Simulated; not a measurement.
**WC, first-principles data**

WC:
```cif
data_C4W4
_chemical_formula_sum 'W4 C4'
_space_group_name_H-M_alt 'Fm-3m'
_space_group_IT_number 225
_space_group_name_Hall '-F 4 2 3'
_cell_length_a 4.36481
_cell_length_b 4.36481
_cell_length_c 4.36481
_cell_angle_alpha 90.000
_cell_angle_beta 90.000
_cell_angle_gamma 90.000
loop_
_atom_site_label
_atom_site_type_symbol
_atom_site_symmetry_multiplicity
_atom_site_Wyckoff_symbol
_atom_site_fract_x
_atom_site_fract_y
_atom_site_fract_z
_atom_site_occupancy
W1 W 4 a 0.00000 0.00000 0.00000 1
C1 C 4 b 0.50000 0.50000 0.50000 1
```
(The calculation used a cell of 2 atoms; values per cell refer to that cell.)

Space group Fm-3m (No. 225), rock salt; conventional cell a = b = c = 4.3648 Å, α = β = γ = 90.00°.

Method: plane-wave PAW r²SCAN. Geometry: relaxed at this level of theory. Other levels are named where they apply.

Cell and energy:

```yaml
volume_per_atom: 10.39 Å³
density: 15.64 g/cm³
Formation energy from the elements (no fitted shifts): 0.31 eV/atom
```

Electronic structure:

```yaml
electronic_character: metallic (no gap)
Density of states at the Fermi level: 0.52 states/eV per atom (mean over ±0.08 eV)
Gap with spin–orbit coupling: none (metallic)
```

Mechanics:

```yaml
Bulk modulus (Birch–Murnaghan fit): 382 GPa
Pressure derivative B′: 4.3
Elastic constants (relaxed ions, GPa): C11 = 769, C12 = 188, C44 = 130
mechanical_stability: stable (all eigenvalues of C positive)
hill_bulk_and_shear_moduli: 382 and 180 GPa
Young's modulus: 467 GPa
Poisson's ratio: 0.30
debye_temperature_from_the_elastic_constants: 517 K
```

Phonons:

```yaml
highest_zone_centre_frequency: 372 cm⁻¹
zone_centre_stability: no imaginary mode at Γ
```

Charges:

```yaml
bader_charges: W +1.73, C -1.73 e
```

The workflow started from a Materials Project entry (that database holds measured and hypothetical structures alike); the Crystallography Open Database copy checked does not list it. It is not the phase usual at ambient conditions (space group No. 187). The r²SCAN relaxation kept the symmetry of its start. The run is not spin-polarised. Its formation energy is positive at this level, so the cell may be metastable or incomplete. As this level gives no gap, shear constants depend on the k-mesh and smearing (Fermi–Dirac, 0.1 eV here). As this level gives no gap, phonon frequencies hold no LO–TO term and depend on the k-mesh and smearing (Fermi–Dirac, 0.1 eV here). The references are the lowest solids computed at this level, not always the standard phases. Scalar-relativistic: spin–orbit coupling is off unless named, which matters more the heavier the elements.

Potentials: the later of the program's two PAW sets.
